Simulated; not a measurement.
# SrCd: lifting an adatom of S

SrCd, Pm-3m, a = 4.072 Å. The structure is a COD entry; whether it is the stable form wasn't checked. The program: PBE, PAW, 420 eV, Γ-centred 7×7×1 mesh on 5 atoms, Gaussian smearing 0.10 eV; no spin polarisation. One S atom per 1×1 cell of the (100) face (slab of 4 planes, Cd on top, held rigid) is raised along the normal at one place in the plane; the height is over the top plane, neighbouring adatoms stand 4.07 Å apart, and y is the energy over the lowest row.

```
height (Å) y (eV) force (eV/Å)
      0.14   2.202         10.64
      0.39       ?             ?
      0.69   0.000          0.01
      0.99   0.270         -1.59
      1.39   1.076         -2.17
      1.89   2.127         -1.90
      2.69   3.379         -1.22
      3.69   4.216         -0.52
```

Task: Fit a Morse curve y = D[1 − e^(−α(z − z0))]² to the other rows, give the force constant, and predict the missing row.

Result: Least squares gives D = 4.795 eV, α = 0.9237 1/Å, z0 = 0.7000 Å; the force constant is 2Dα² = 8.18 eV/Å². At z = 0.39: e^(−α(z − z0)) = 1.3316, y = 0.527 eV and the force −2Dα e(1 − e) = 3.91 eV/Å (computed 3.81). The run gave 0.490 eV, so the fit is 0.037 eV too high, 0.88 % of the span of the series, against an rms of 0.007 eV on the fitted rows. The wall under the minimum and the tail ask for different α. D is the plateau of the fit; the highest row has reached 88 % of it, and without spin the far atom lies too high, so D overstates the binding.

Wall-clock times, where recorded: PBE single point (8 runs), 14 s to 4.6 min each on one thread (processor not recorded); PBE cell relaxation (2 atoms), 20 s on one thread of Arm Neoverse V1; PBE relaxation (2 runs, 4 to 5 atoms), 32 to 68 s each on one thread (processor not recorded). This isn't a like-for-like benchmark. Some hosts were shared, and the program was a development build.
